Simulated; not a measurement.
An unnamed-code run. Input:

Unnamed-code input:
```yaml
crystal:
  lattice:
    - [4.8404418512, 2.7946304058, 8.2215985326]
    - [-4.8404418512, 2.7946304058, 8.2215985326]
    - [0.0, -5.5892608115, 8.2215985326]
  atoms:
    - { symbol: La, position: [0.3586889763, 0.3586889763, 0.3586889763] }
    - { symbol: La, position: [0.6413110237, 0.6413110237, 0.6413110237] }
    - { symbol: La, position: [0.1413110237, 0.1413110237, 0.1413110237] }
    - { symbol: La, position: [0.8586889763, 0.8586889763, 0.8586889763] }
    - { symbol: S, position: [0.5309395964, 0.9690604036, 0.25] }
    - { symbol: S, position: [0.4690604036, 0.0309395964, 0.75] }
    - { symbol: S, position: [0.25, 0.5309395964, 0.9690604036] }
    - { symbol: S, position: [0.75, 0.4690604036, 0.0309395964] }
    - { symbol: S, position: [0.9690604036, 0.25, 0.5309395964] }
    - { symbol: S, position: [0.0309395964, 0.75, 0.4690604036] }
    - { symbol: O, position: [0.5038382483, 0.1165641169, 0.2745404087] }
    - { symbol: O, position: [0.4961617517, 0.8834358831, 0.7254595913] }
    - { symbol: O, position: [0.2745404087, 0.5038382483, 0.1165641169] }
    - { symbol: O, position: [0.7254595913, 0.4961617517, 0.8834358831] }
    - { symbol: O, position: [0.1165641169, 0.2745404087, 0.5038382483] }
    - { symbol: O, position: [0.8834358831, 0.7254595913, 0.4961617517] }
    - { symbol: O, position: [0.2254595913, 0.3834358831, 0.9961617517] }
    - { symbol: O, position: [0.7745404087, 0.6165641169, 0.0038382483] }
    - { symbol: O, position: [0.3834358831, 0.9961617517, 0.2254595913] }
    - { symbol: O, position: [0.6165641169, 0.0038382483, 0.7745404087] }
    - { symbol: O, position: [0.9961617517, 0.2254595913, 0.3834358831] }
    - { symbol: O, position: [0.0038382483, 0.7745404087, 0.6165641169] }
    - { symbol: O, position: [0.4440321699, 0.1823603074, 0.6005279761] }
    - { symbol: O, position: [0.5559678301, 0.8176396926, 0.3994720239] }
    - { symbol: O, position: [0.6005279761, 0.4440321699, 0.1823603074] }
    - { symbol: O, position: [0.3994720239, 0.5559678301, 0.8176396926] }
    - { symbol: O, position: [0.1823603074, 0.6005279761, 0.4440321699] }
    - { symbol: O, position: [0.8176396926, 0.3994720239, 0.5559678301] }
    - { symbol: O, position: [0.8994720239, 0.3176396926, 0.0559678301] }
    - { symbol: O, position: [0.1005279761, 0.6823603074, 0.9440321699] }
    - { symbol: O, position: [0.3176396926, 0.0559678301, 0.8994720239] }
    - { symbol: O, position: [0.6823603074, 0.9440321699, 0.1005279761] }
    - { symbol: O, position: [0.0559678301, 0.8994720239, 0.3176396926] }
    - { symbol: O, position: [0.9440321699, 0.1005279761, 0.6823603074] }
kpoints:
  mp_grid: { grid: [4, 4, 4] }
  band_path:
    path:
      - [[0.0, 0.0, 0.0], [0.5, 0.5, 0.5], [0.7563059812, 0.2436940188, 0.5]]  # Γ-T-H_2
      - [[0.5, -0.2436940188, 0.2436940188], [0.5, 0.0, 0.0], [0.0, 0.0, 0.0], [0.3718470094, -0.3718470094, 0.0]]  # H_0-L-Γ-S_0
      - [[0.6281529906, 0.0, 0.3718470094], [0.5, 0.0, 0.5], [0.0, 0.0, 0.0]]  # S_2-F-Γ
      - [VBM, CBM]
    npoints: 9
hamiltonian:
  xc: r2scan
  pseudopotentials: { kind: paw }
scf:
  n_extra_bands: 40
  convergence: { dr2_threshold: 0.0000000001 }
  occupations: { method: fixed }
checkpoint: { write: static.run }
output:
  forces: true
  stress: true
  eigenvalues: true
  cutoff_correction: 700 eV
  dos:
    e_range: [-15.0, 12.0]
    de: 0.05
    nscf_kmesh: { grid: [6, 6, 6] }
    projected: { site_lists: { cell: [La, O, S] } }
```

Output (shortened):

```
La: projections on atomic orbitals take those of the free atom [Kr 4d10] 4f0 5s2 5p6 5d1 6s2, of charge +0.00 (hamiltonian.pseudopotentials.projection_atoms) …
Pseudopotentials: kind: paw
Pseudopotential: La, paw, valence charge 11
Pseudopotential: S, paw, valence charge 6
Pseudopotential: O, paw, valence charge 6
Functional definition: r2SCAN
Crystal: 34 atoms, lattice volume = 667.294 Å³
Basis set: ecut = 500 eV, 16937 PW (Γ), exchange–correlation on 300×300×300 points (64 copies of the dense FFT grid, shifted against one another)
Bands: 152, of which v1, the nominal top of the filled ones, is band 112 counted from 1 (111 counted from 0)
Symmetry: 12 space group operations
Space group: R-3c (ITA 167), of the structure as read, at distance tolerance 8.7e-5 Å
k-points: 13 of 64
PAW frozen core: La, regenerated for the run's functional
PAW frozen core: S, regenerated for the run's functional
PAW frozen core: O, regenerated for the run's functional
Initial wavefunctions: pseudopotential atomic-orbital guess
Eigensolver: davidson
Functional: x = r2scan, c = r2scan; τ floored in thin density (d = 2e-4 eV/Å³)
all-band conjugate gradients solve this SCF's bands
SCF 1 converged in 11 iterations: F = -44155.346919 eV  dr2 = 2.39e-11
SCF converged after 11 iterations
Free energy (F): -44155.346919 eV
Harris-Foulkes:  -44155.346919 eV  (|F-HF|=5.09e-11)
Internal energy: -44155.346919 eV  (E = F + TS)
E sigma→0 (E₀):  -44155.346919 eV
Estimated correction to a cutoff of 700 eV: -0.126767 eV
Fermi energy:    0.779525 eV
--- Per-component energies (eV) ---
  E_band       = -1870.238276
  E_kinetic    = 5740.162018
  E_local      = -19303.856645  (includes V_loc(G=0)·N_el)
  E_nonlocal   = 1674.623163
  E_hartree    = 7375.048109
  E_xc         = -2843.712138
  E_vxc        = -3772.324529  (∫ρ·V_xc dr)
  E_paw        = -29267.124895  (= ΣΔE_a)
  E_vpaw       = -1197.462986  (= ΣTr[D̂ρ^β])
  E_aug_tail   = 0.024795  (compensation charges beyond the density's cutoff)
  E_vtau       = 238.499797  (kinetic-family band-sum trace: ∫τ·v_τ [+ j·A + Jᵃ·Aᵃ] dr)
  E_ewald      = -7529.360193
  E_core_change = -1.151133  (= ΣΔE_core)
  E_smearing   =  0.000000  (= −TS)
  E_closure    = 0.000000  (closes the sum)
  Σ components = -44155.346919   (vs F -44155.346919, Δ=0.00e0)
--- Forces (eV/Å), atoms counted from 1 ---
  atom   1  La     0.00000000     0.00000000     0.00041570
  atom   2  La     0.00000000     0.00000000    -0.00041570
  atom   3  La     0.00000000     0.00000000    -0.00041570
  atom   4  La     0.00000000     0.00000000     0.00041570
  atom   5  S      0.00029586     0.00000000     0.00000000
  atom   6  S     -0.00029586     0.00000000     0.00000000
  atom   7  S     -0.00014793     0.00025623     0.00000000
  atom   8  S      0.00014793    -0.00025623     0.00000000
  atom   9  S     -0.00014793    -0.00025623     0.00000000
  atom  10  S      0.00014793     0.00025623     0.00000000
  atom  11  O     -0.00096715    -0.00024774     0.00243171
  atom  12  O      0.00096715     0.00024774    -0.00243171
  atom  13  O      0.00069812    -0.00071370     0.00243171
  atom  14  O     -0.00069812     0.00071370    -0.00243171
  atom  15  O      0.00026902     0.00096145     0.00243171
  atom  16  O     -0.00026902    -0.00096145    -0.00243171
  atom  17  O      0.00026902    -0.00096145    -0.00243171
  atom  18  O     -0.00026902     0.00096145     0.00243171
  atom  19  O     -0.00096715     0.00024774    -0.00243171
  atom  20  O      0.00096715    -0.00024774     0.00243171
  atom  21  O      0.00069812     0.00071370    -0.00243171
  atom  22  O     -0.00069812    -0.00071370     0.00243171
  atom  23  O     -0.00074112     0.00256266    -0.00092032
  atom  24  O      0.00074112    -0.00256266     0.00092032
  atom  25  O     -0.00184877    -0.00192316    -0.00092032
  atom  26  O      0.00184877     0.00192316     0.00092032
  atom  27  O      0.00258989    -0.00063950    -0.00092032
  atom  28  O     -0.00258989     0.00063950     0.00092032
  atom  29  O      0.00258989     0.00063950     0.00092032
  atom  30  O     -0.00258989    -0.00063950    -0.00092032
  atom  31  O     -0.00074112    -0.00256266     0.00092032
  atom  32  O      0.00074112     0.00256266    -0.00092032
  atom  33  O     -0.00184877     0.00192316     0.00092032
  atom  34  O      0.00184877    -0.00192316    -0.00092032
  max |Σ_I F_I| component: 1.95e-18 eV/Å
--- Stress (GPa, compression-positive) ---
       -0.000610       0.000000       0.000000
        0.000000      -0.000610       0.000000
        0.000000       0.000000       0.002802
  P = ⅓ Tr σ = 0.0005 GPa (0.005 kbar)
  The stress holds the Pulay correction. Without it, at fixed plane waves, as pw.x and ABINIT print it: P = -0.0554 GPa
  The stress includes an estimate of the error left by incomplete SCF convergence (largest component  0.0000 GPa …
--- Band table (eV; the first three rows and the last of 13) ---
  k-point 0: bands = ["-30.0386", "-30.0352", "-30.0352", "-30.0345", "-22.9549", "-22.9510", "-22.9510", "-22.9319", "-22.9319", "-22.9109", "-18.8392", "-18.8392", "-18.8294", "-18.8162", "-18.8162", "-18.8075", "-18.8033", "-18.7799", "-18.7799", …
  k-point 1: bands = ["-30.0380", "-30.0356", "-30.0352", "-30.0347", "-22.9555", "-22.9469", "-22.9428", "-22.9346", "-22.9331", "-22.9189", "-18.8334", "-18.8288", "-18.8285", "-18.8149", "-18.8083", "-18.8017", "-18.7835", "-18.7804", "-18.7777", …
  k-point 2: bands = ["-30.0367", "-30.0367", "-30.0351", "-30.0351", "-22.9455", "-22.9455", "-22.9387", "-22.9387", "-22.9318", "-22.9318", "-18.8232", "-18.8232", "-18.8173", "-18.8173", "-18.8073", "-18.8073", "-18.7663", "-18.7663", "-18.7544", …
  k-point 12: bands = ["-30.0369", "-30.0369", "-30.0348", "-30.0348", "-22.9415", "-22.9415", "-22.9415", "-22.9415", "-22.9331", "-22.9331", "-18.8186", "-18.8186", "-18.8186", "-18.8186", "-18.8165", "-18.8165", "-18.7507", "-18.7507", "-18.7507", …
  band table: 152 of 152 bands, residual norms ≤ 1.0e-3 eV
```

Cost: roughly 50 core-minutes on shared cores.

The workflow started from a Materials Project entry (that database holds measured and hypothetical structures alike); the Crystallography Open Database copy checked does not list it. Whether it is the stable phase at ambient conditions was not checked. Symmetry was held in the r²SCAN relaxation; whether a distortion lowers the energy is not shown. Scalar-relativistic: spin–orbit coupling is off unless named, which matters more the heavier the elements.

Potentials: the later of the program's two PAW sets.

The unnamed code is a plane-wave DFT program.
